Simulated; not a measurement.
Computed properties of CdI2

CdI2:
```yaml
crystal:
  lattice:
    - [4.16333, 0.00000, 0.00000]
    - [-2.08166, 3.60555, 0.00000]
    - [0.00000, 0.00000, 13.31439]
  atoms:
    - { symbol: Cd, position: [0.33333, 0.66667, 0.49996] }
    - { symbol: Cd, position: [0.66667, 0.33333, 0.99996] }
    - { symbol: I, position: [0.00000, 0.00000, 0.62707] }
    - { symbol: I, position: [0.00000, 0.00000, 0.12707] }
    - { symbol: I, position: [0.66667, 0.33333, 0.37298] }
    - { symbol: I, position: [0.33333, 0.66667, 0.87298] }
```

Space group P6_3mc (No. 186); conventional cell a = b = 4.1633 Å, c = 13.3144 Å, α = β = 90.00°, γ = 120.00°.

Method: the unnamed program at the LDA level (PAW). The cell and atoms are relaxed at this level. Other levels are named where they apply.

### Cell and energy

| Property | Result |
|---|---|
| Volume per atom | 33.31 Å³ |
| Density | 6.09 g/cm³ |
| Formation energy from the elements (no fitted shifts) | -0.54 eV/atom |

### Electronic structure

| Property | Value |
|---|---|
| Band gap | 2.00 eV (indirect) |
| Valence-band maximum | on the Γ–M line, 25 % of the way from Γ |
| Conduction-band minimum | at M (3 equivalent valleys) |
| Smallest direct gap on the standard path | 2.15 eV |
| Electron effective mass | 0.26, 0.39, 0.61 mₑ (principal values) |
| Hole effective mass | 0.25, 1.8, 4.1 mₑ (principal values) |

### Mechanics

| Quantity | Value |
|---|---|
| Bulk modulus (Birch–Murnaghan fit) | 18.1 GPa |
| Pressure derivative B′ | 11.5 |

### Charges

| Quantity | Result |
|---|---|
| Bader charges | Cd +0.69, I -0.35 e |

The first step of the workflow began from a Materials Project structure, measured or hypothetical; the Crystallography Open Database files this formula in space group No. 186, but the cells were not matched. Its standing as an ambient phase is unchecked. Symmetry was held in the LDA relaxation; its stability against distortions is not shown here. A crystal of weakly bound layers computed without a dispersion correction: the cell and the soft elastic constants depend strongly on that. The references are the lowest solids computed at this level, not always the standard phases. Spin–orbit coupling is left out wherever it is not named.

Potentials: the later of the program's two PAW sets.
